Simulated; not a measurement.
Question: CaI$_{2}$ (CdI2 type, space group No. 164) is relaxed with plane-wave PAW r²SCAN+D4. What lattice parameters of the conventional cell result?

Answer: a = 4.490 Å, c = 7.057 Å.

Question: Is it a metal or does it have a gap at this level?

Answer: A gap of 4.02 eV, indirect.

Space group P-3m1 (CdI2 type). The workflow started from a Materials Project entry (that database holds measured and hypothetical structures alike); the Crystallography Open Database files this formula in space group No. 164, but the cells were not matched. Whether it is the stable phase at ambient conditions was not checked. Symmetry was held in the r²SCAN+D4 relaxation; whether a distortion lowers the energy is not shown. Spin–orbit coupling is left out wherever it is not named.

Potentials: the later of the program's two PAW sets.
